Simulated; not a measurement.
Here is the system:

SrCd₂P₂:
```
CELL_PARAMETERS angstrom
      4.30908     0.00000     0.00000
     -2.15454     3.73177     0.00000
      0.00000     0.00000     7.18483
ATOMIC_POSITIONS crystal
  Sr 0.00000 0.00000 0.00000
  Cd 0.33333 0.66667 0.63517
  Cd 0.66667 0.33333 0.36483
  P  0.66667 0.33333 0.74745
  P  0.33333 0.66667 0.25255
```

This is the PBEsol-relaxed structure. Tensor components refer to the Cartesian frame of this cell.

All from DFT-PBEsol with PAW potentials, unless another level is named. Predict the band gap.

0.78 eV (direct).

Predict the formation energy from the elements (no fitted shifts).

-0.62 eV/atom.

And the hole effective mass, band 2 of 2 at the edge?

0.066 along x, 0.64 along z (mₑ).

Next, the electron effective mass with spin–orbit coupling?

0.079, 0.079, 0.13 mₑ (principal values).

Next, the HSE06 gap on the PBEsol cell?

1.64 eV.

Predict the valence-band maximum.

at Γ.

Space group P-3m1. The workflow started from a Materials Project entry (that database holds measured and hypothetical structures alike); the Crystallography Open Database copy checked does not list it. Whether it is the stable phase at ambient conditions was not checked. The PBEsol relaxation kept the symmetry of its start; whether a distortion lowers the energy is not shown. The references are the lowest solids computed at this level, not always the standard phases. Scalar-relativistic: spin–orbit coupling is off unless named, which matters more the heavier the elements.

Potentials: the later of the program's two PAW sets.
